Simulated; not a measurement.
hypothetical Ag$_{2}$S (anti-fluorite)

```
CELL_PARAMETERS angstrom
      0.00000     3.09564     3.09564
      3.09564     0.00000     3.09564
      3.09564     3.09564     0.00000
ATOMIC_POSITIONS crystal
  S  0.00000 0.00000 0.00000
  Ag 0.25000 0.25000 0.25000
  Ag 0.75000 0.75000 0.75000
```

The atoms are displaced by Q × the pattern below (from a DFPT mode at Γ, largest move 1; Q in Å), at fixed cell. It is one choice among 3 degenerate patterns.

```csv
atom,x,y,z
Ag2,0.000,0.000,1.000
Ag3,0.000,0.000,-1.000
```

Atoms not listed stay in place.

Computed with r2SCAN (plane waves to 500 eV, PAW, scalar-relativistic). k mesh 9×9×9 (Γ-centred), Fermi-Dirac smearing 0.05 eV. Energies are smeared free energies. With partly filled bands, energies and forces of such displacements shift with the k mesh and the smearing. Ag2S was placed on the fluorite prototype; in this space group it isn't among the measured cells at hand, so it is a hypothetical phase, unless it forms under other conditions; the measured ambient cells at hand have space group No. 14. Ag2S was relaxed with its symmetry unable to fall. At this level the bands of Ag2S touch or barely overlap. The zero of ΔE is the undisplaced structure.

Successive frames, forces in eV/Å:

| frame | ΔE (meV/cell) | F on S1 | F on Ag2 | F on Ag3 |
|---|---|---|---|---|
| Q = 0.000 Å | 0 | (0.000, 0.000, 0.000) | (0.000, 0.000, 0.000) | (0.000, 0.000, 0.000) |
| Q = 0.047 Å | 5 | (0.000, 0.000, 0.000) | (0.000, 0.000, -0.115) | (0.000, 0.000, 0.115) |
| Q = 0.093 Å | 22 | (0.000, 0.000, 0.000) | (0.000, 0.000, -0.253) | (0.000, 0.000, 0.253) |

What are the energy and the forces in the next frame, Q = 0.140 Å?

ΔE (meV/cell) = 54.

```csv
atom,Fx,Fy,Fz
S1,0.000,0.000,0.000
Ag2,0.000,0.000,-0.440
Ag3,0.000,0.000,0.440
```

(For displaced atoms, the force is minus the slope of the energy, and its curvature is a force constant, which sets phonon frequencies.)
